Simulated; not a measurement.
A run. Input:

Input:
```yaml
crystal:
  lattice:
    - [0.0, 2.283690349, 2.283690349]
    - [2.283690349, 0.0, 2.283690349]
    - [2.283690349, 2.283690349, 0.0]
  atoms:
    - { symbol: O, position: [0.0, 0.0, 0.0] }
    - { symbol: Li, position: [0.25, 0.25, 0.25] }
    - { symbol: Li, position: [0.75, 0.75, 0.75] }
kpoints:
  mp_grid: { grid: [8, 8, 8] }
  band_path:
    path:
      - [[0.0, 0.0, 0.0], [0.5, 0.0, 0.5], [0.625, 0.25, 0.625]]  # Γ-X-U
      - [[0.375, 0.375, 0.75], [0.0, 0.0, 0.0], [0.5, 0.5, 0.5], [0.5, 0.25, 0.75], [0.5, 0.0, 0.5]]  # K-Γ-L-W-X
      - [[0.0, 0.0, 0.0], [0.0, 0.5, 0.5]]
    npoints: 5
hamiltonian:
  xc: hse06
  pseudopotentials: { kind: paw }
scf:
  n_extra_bands: 8
  occupations: { method: fixed }
checkpoint: { write: static.run }
output:
  forces: true
  stress: true
  eigenvalues: true
  dos:
    e_range: [-15.0, 12.0]
    de: 0.05
    projected: { site_lists: { cell: [Li, O] } }
```

Output (shortened):

```
WARN output.stress: scf.convergence.dr2_threshold = 1e-7 eV (the SCF's general default) is looser than the 3e-10 eV advised for a printed stress (1e-10 eV for …
WARN output.stress: scf.exx.energy_threshold = 1e-6 eV is looser than the 3e-8 eV advised for a stress under a hybrid functional (1e-8 eV for each atom of the …
Pseudopotential: O, paw, valence charge 6
Pseudopotential: Li, paw, valence charge 3
Functional definition: HSE06
davidson cushion auto → on  (no smearing: the cushion is to keep the highest requested band from converging to the state above it …
Crystal: 3 atoms, lattice volume = 23.820 Å³
Basis set: ecut = 420 eV, 459 PW (Γ), exchange–correlation on 48×48×48 points (8 copies of the dense FFT grid, shifted against one another)
Bands: 14, of which v1, the nominal top of the filled ones, is band 6 counted from 1 (5 counted from 0)
Symmetry: 48 space group operations
Space group: Fm-3m (ITA 225), of the structure as read, at distance tolerance 2.9e-5 Å
k-points: 29 of 512
SCF iter   1: F=—  HF=-979.853446 eV  |F-HF|=—  |Δ(HF+E_count)|=         —  Δρ=8.87e-4  dr2=1.23e-4  ethr=1.77e-3  ⟨swp⟩=2.0  Hψ=2942  notcnv=0
preconditioner: auto → none
SCF iter   2: F=-979.853508 eV  HF=-979.853516 eV  |F-HF|=7.38e-6  |Δ(HF+E_count)|=   7.03e-5  Δρ=5.76e-4  dr2=4.08e-5  ethr=1.02e-6  ⟨swp⟩=3.6  Hψ=1277  notcnv=0
SCF 1 stopped early in 2 iterations: F = -979.853508 eV  dr2 = 4.08e-5
Crystal: 3 atoms, lattice volume = 23.820 Å³
Exchange kernel: α = 0.2500, screened, ω = 0.2079 Å⁻¹, Wigner–Seitz truncation, v(0) = 1046.8381 eV·Å³, q-mesh 8×8×8, nearest image of the exchange supercell L …
Frozen-core exchange: fock
SCF iter   1: F=—  HF=-979.828720 eV  |F-HF|=—  |Δ(HF+E_count)|=         —  Δρ=6.38e-3  dr2=1.04e-2  ethr=3.40e-6  ⟨swp⟩=5.6  Hψ=1836  notcnv=0
preconditioner: auto → none
SCF iter   2: F=—  HF=-979.826122 eV  |F-HF|=—  |Δ(HF+E_count)|=   2.60e-3  Δρ=4.55e-3  dr2=1.94e-3  ethr=3.40e-6  ⟨swp⟩=3.6  Hψ=1299  notcnv=0
SCF iter   3: F=—  HF=-979.828461 eV  |F-HF|=—  |Δ(HF+E_count)|=   2.34e-3  Δρ=1.77e-3  dr2=7.74e-4  ethr=3.40e-6  ⟨swp⟩=3.1  Hψ=1113  notcnv=0
SCF iter   4: F=—  HF=-979.828246 eV  |F-HF|=—  |Δ(HF+E_count)|=   2.15e-4  Δρ=3.93e-4  dr2=6.57e-5  ethr=3.40e-6  ⟨swp⟩=2.0  Hψ=929  notcnv=0
iter 5 solved again at ethr=2.72e-9 eV; its pass at ethr=4.08e-7 eV (dr2=3.26e-7 eV) is discarded
SCF iter   5: F=—  HF=-979.828237 eV  |F-HF|=—  |Δ(HF+E_count)|=   9.10e-6  Δρ=5.42e-5  dr2=1.56e-5  ethr=2.72e-9  ⟨swp⟩=3.5  Hψ=2154  notcnv=0
SCF iter   6: F=—  HF=-979.828310 eV  |F-HF|=—  |Δ(HF+E_count)|=   7.28e-5  Δρ=3.58e-4  dr2=2.77e-5  ethr=2.64e-9  ⟨swp⟩=4.2  Hψ=1503  notcnv=0
SCF iter   7: F=-979.828296 eV  HF=-979.828302 eV  |F-HF|=5.66e-6  |Δ(HF+E_count)|=   7.94e-6  Δρ=1.64e-5  dr2=1.11e-6  ethr=2.64e-9  ⟨swp⟩=4.0  Hψ=1531  notcnv=0
SCF 2 stopped early in 7 iterations: F = -979.828296 eV  dr2 = 1.11e-6
hybrid outer 1: dexx = +3.282e-3 eV, tail = 4.85e-6 eV
Crystal: 3 atoms, lattice volume = 23.820 Å³
Exchange kernel: α = 0.2500, screened, ω = 0.2079 Å⁻¹, Wigner–Seitz truncation, v(0) = 1046.8381 eV·Å³, q-mesh 8×8×8, nearest image of the exchange supercell L …
Frozen-core exchange: fock
SCF iter   1: F=—  HF=-979.828337 eV  |F-HF|=—  |Δ(HF+E_count)|=         —  Δρ=4.38e-5  dr2=5.68e-7  ethr=2.02e-7  ⟨swp⟩=3.1  Hψ=1007  notcnv=0
preconditioner: auto → none
SCF iter   2: F=-979.828337 eV  HF=-979.828337 eV  |F-HF|=5.41e-9  |Δ(HF+E_count)|=   4.05e-8  Δρ=5.43e-6  dr2=8.10e-9  ethr=3.39e-9  ⟨swp⟩=3.5  Hψ=1098  notcnv=0
SCF 3 converged in 2 iterations: F = -979.828337 eV  dr2 = 8.10e-9
  Residual-converged pass: ⟨swp⟩=3.0  Hψ=815  notcnv=0  max |occ|·‖R‖ = 2.4e-6 eV (tolerance 2.4e-6 eV)  dr2=8.11e-9  dr2_onsite=1.70e-9  max |Δocc| = 0.0e0
hybrid outer 2: dexx = +3.270e-8 eV, tail = 2.09e-8 eV, Δε = 1.79e-3 eV (about 1.35e-4 eV left of the loop's levels)
NSCF: frozen V_eff on 38 k-points
hybrid SCF converged: 2 outer / 9 inner (+2 warm-up), last move |dexx| = 3.27e-8 eV, tail = 2.09e-8 eV
Stability not checked (fock_operator)
Free energy (F): -979.828337 eV
Frozen-core exchange: fock
Harris-Foulkes:  -979.828337 eV  (|F-HF|=5.41e-9)
Internal energy: -979.828337 eV  (E = F + TS)
E sigma→0 (E₀):  -979.828337 eV
Fermi energy:    1.943330 eV
--- Per-component energies (eV) ---
  E_band       = -198.982430
  E_kinetic    = 224.589409
  E_local      = -560.759923  (includes V_loc(G=0)·N_el)
  E_nonlocal   = -19.133148
  E_hartree    = 185.998961
  E_xc         = -78.947025
  E_vxc        = -100.133805  (∫ρ·V_xc dr)
  E_exx        = -42.756533  (= α·E_x^exact, valence–valence)
  E_paw        = -176.579034  (= ΣΔE_a)
  E_vpaw       = -30.032838  (= ΣTr[D̂ρ^β])
  E_aug_tail   = 0.002555  (compensation charges beyond the density's cutoff)
  E_ewald      = -512.216940
  E_core_change = -0.026660  (= ΣΔE_core)
  E_smearing   =  0.000000  (= −TS)
  E_closure    = 0.000000  (closes the sum)
  Σ components = -979.828337   (vs F -979.828337, Δ=1.14e-13)
  [band-id]    e_kinetic+e_local+e_nonlocal+2·e_hartree+e_vxc+2·e_exx+e_vpaw+e_augmentation_tail = -198.982894   (vs E_band -198.982430, Δ=-4.65e-4)
--- Forces (eV/Å), atoms counted from 1 ---
  atom   1  O      0.00000000     0.00000000     0.00000000
  atom   2  Li     0.00000000     0.00000000     0.00000000
  atom   3  Li     0.00000000     0.00000000     0.00000000
  max |Σ_I F_I| component: 9.25e-18 eV/Å
--- Stress (GPa, compression-positive) ---
       -0.037564       0.000000       0.000000
        0.000000      -0.037564       0.000000
        0.000000       0.000000      -0.037564
  P = ⅓ Tr σ = -0.0376 GPa (-0.376 kbar)
--- Band table (eV; the first three rows and the last of 29) ---
  k-point 0: bands = ["-43.4566", "-43.0878", "-15.0273", "1.9433", "1.9433", "1.9433", "9.1336", "16.0032", "16.0032", "16.0032", "23.3164", "23.3164", "23.3164", "25.6458"]
  k-point 1: bands = ["-43.4401", "-43.0995", "-14.9939", "1.3980", "1.8630", "1.8630", "9.5672", "16.0663", "16.2388", "16.2388", "21.8831", "21.8831", "23.8628", "27.9037"]
  k-point 2: bands = ["-43.3942", "-43.1337", "-14.9087", "0.2612", "1.6800", "1.6800", "10.6294", "15.9183", "16.5009", "16.5009", "21.0631", "21.0631", "25.2449", "30.2931"]
  k-point 28: bands = ["-43.2493", "-43.2493", "-14.7117", "-0.0179", "0.2887", "0.2887", "10.9326", "14.5951", "18.6569", "18.6569", "22.5462", "22.5462", "27.8652", "29.0972"]
```

Cost: about 6 core-minutes (a rough figure) on shared cores.

The cell was relaxed with HSE06 under the symmetry of its start.

Potentials: the later of the program's two PAW sets.

The program is a plane-wave DFT code.
